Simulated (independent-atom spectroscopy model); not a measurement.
Calculated thin-foil intensities (RBEB ionisation, xraylib yields and rates) for an ideal detector. Only a fixed set of main lines is modelled (Kα, Kβ; from Sc Lℓ, Lη, Lα, Lβ1-4,6,15, Lγ1-3; from Gd Mα and Mβ, which are rough), and Siegbahn partners within 80 eV are merged at their weighted mean. Lines under 0.5 % are left out. Conditions: 200 keV beam, spectrum up to 20 keV.

**Question.** Every element of the compound shows at least one peak. Which elements are present, and in what ratio?

```csv
energy (keV),relative intensity
1.239,63.7
1.272,24.7
2.377,1.0
2.696,27.8
2.767,1.0
2.834,10.1
2.906,2.3
3.001,1.9
3.133,26.7
3.144,0.69
3.317,10.3
3.389,2.6
3.528,2.7
3.718,1.1
5.546,4.2
6.269,100.0
6.284,1.2
6.940,8.6
6.977,44.3
7.097,12.1
7.116,0.98
7.367,16.9
8.105,7.7
8.413,5.0
```

In this model the signal per atom, relative to the largest, is 0.900 for the peak at 6.269, 1.00 for the peak at 2.696, 0.962 for the peak at 3.133.

**Answer.** Tb₄CdRh. Assignments: 1.239 Tb Mα1,2, 1.272 Tb Mβ, 2.377 Rh Lℓ, 2.696 Rh Lα1,2, 2.767 Cd Lℓ, 2.834 Rh Lβ1, 2.906 Rh Lβ3,4, 3.001 Rh Lβ2,15, 3.133 Cd Lα1,2, 3.144 Rh Lγ1, 3.317 Cd Lβ1, 3.389 Cd Lβ3,4, 3.528 Cd Lβ2,15, 3.718 Cd Lγ1, 5.546 Tb Lℓ, 6.269 Tb Lα1,2, 6.284 Tb Lη, 6.940 Tb Lβ4, 6.977 Tb Lβ1, 7.097 Tb Lβ3, 7.116 Tb Lβ6, 7.367 Tb Lβ2,15, 8.105 Tb Lγ1, 8.413 Tb Lγ2,3. Intensity over signal per atom gives Tb 100.0/0.900 ≈ 110, Rh 27.8/1.00 ≈ 28, Cd 26.7/0.962 ≈ 28, in the ratio 4 : 1 : 1.
